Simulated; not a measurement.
Method: DFT PBE, scalar-relativistic, plane waves, PAW, and for the lanthanide a 4f-in-core norm-conserving potential. Settings: cutoff 690 eV, Γ-centred meshes spaced at most about 0.3 Å⁻¹, and about 0.25 Å⁻¹ or finer for metals (2π included), Gaussian smearing. No spin polarisation.

Each guess is relaxed in cell and atoms at zero pressure, on a coarse mesh first where it starts far from rest and then on a converged one. The steps can't lower the symmetry of the start, but it can rise. Energies are static (0 K, no zero-point motion).

Two unrelaxed guesses for SmO3:

A.

```xyz
4
Lattice="2.4446 0.0000 0.0000 0.0000 2.5244 0.0000 0.0000 0.0000 9.0706" Properties=species:S:1:pos:R:3 pbc="T T T"
Sm    0.0000    0.0000    0.0000
O     0.0000    1.2622    2.3224
O     0.0000    0.0000    4.5353
O     0.0000    1.2622    6.7482
```

B.

```xyz
4
Lattice="0.0000 3.1035 3.1035 3.1035 0.0000 3.1035 3.1035 3.1035 0.0000" Properties=species:S:1:pos:R:3 pbc="T T T"
Sm    0.0000    0.0000    0.0000
O     1.5518    1.5518    1.5518
O     4.6553    4.6553    4.6553
O     3.1035    3.1035    3.1035
```

Question: Which guess leads to the lower structure, and by how much?

Answer: A ends lower, by 45 meV/atom. A: Pmmm at 14.0 Å³/atom → Pmmm at 36.8 Å³/atom; B: Fm-3m at 14.9 Å³/atom → Fm-3m (BiF3 (D0_3) type) at 11.3 Å³/atom. Counting O atoms around Sm (those within 1.25 times the shortest such distance or 1.15 times the sum of covalent radii, 1.27 where that leaves under three; a plus sign parts nearer from farther groups), the end of A has Sm 2+4 and the end of B has Sm 8+6. The end of A holds O–O pairs (shortest 1.43 Å, as in peroxide); in the end of B the shortest O–O distance is 2.45 Å. End of A. Conventional cell: a = 4.406 Å, b = 4.624 Å, c = 7.228 Å. Sm has 2 O at 2.20 Å and 4 O at 2.42 Å; O on a site of symmetry 2mm is surrounded by 1 O at 1.43 Å, 2 Sm at 2.42 Å and 2 O at 2.75 Å; O on a site of symmetry mmm is surrounded by 2 Sm at 2.20 Å and 4 O at 2.75 Å. End of B. Conventional cell: a = 5.661 Å. Sm has 8 O at 2.45 Å and 6 O at 2.83 Å; around O on a site of symmetry -43m lie 4 O at 2.45 Å, 4 Sm at 2.45 Å and 6 O at 2.83 Å; O on a site of symmetry m-3m is surrounded by 8 O at 2.45 Å and 6 Sm at 2.83 Å.

Cells without such a test can be saddle points. Shaken at random and relaxed again, the end of B falls into a cell with space group P1 (No. 1), 0.67 eV/atom lower and the lowest form computed, so it is a saddle point or a shallow minimum. No dispersion correction is applied, so the spacing and binding between layers, chains or molecules are poorly described (Pmmm), and this can change margins and order among such cells. In Pmmm, Fm-3m an odd number of valence electrons (the lanthanide is held trivalent, its 4f shell in the core) allows no gap without spin; another valence of the lanthanide, a larger cell or a magnetic state could open one. Some structure types and database cells were kept out of the candidates from the start, so a known form may be missing.

The lanthanide is trivalent by construction, without f bands, f moments or other valences.
